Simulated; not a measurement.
Cd3Pt: rattling a relaxed structure

The calculation used DFT PBE, scalar-relativistic, plane waves, PAW. Plane waves to 420 eV, a k mesh through Γ of 12×12×12 on the computed 4-atom cell and Gaussian smearing (0.10 eV); no spin polarisation.

The cell below (4 atoms, Pm-3m (No. 221)) is relaxed within its symmetry. It is a trial structure, and others of Cd3Pt can lie lower.

```
Cd Pt
1.0
     4.24527    0.00000    0.00000
     0.00000    4.24527    0.00000
     0.00000    0.00000    4.24527
Cd Pt
3 1
Direct
  0.00000 0.50000 0.50000
  0.50000 0.00000 0.50000
  0.50000 0.50000 0.00000
  0.00000 0.00000 0.00000
```

For the test a repeat of it with 8 atoms was strained at random by about 1.5 %, the atoms were moved at random (σ = 0.15 Å), and all was relaxed without symmetry on a coarse k mesh with 0.1 eV smearing.

For metals, differences of a few meV/atom aren't resolved. Spin–orbit coupling is left out.

What happens?

It returns to Pm-3m (No. 221), within 1 meV/atom of the start's energy. So it is a local minimum, stable against the distortions that fit this cell and this draw; softer or longer ones aren't excluded.

Cost: 3 runs of about 12 core-minutes in all, on Arm Neoverse V1 (shared hosts).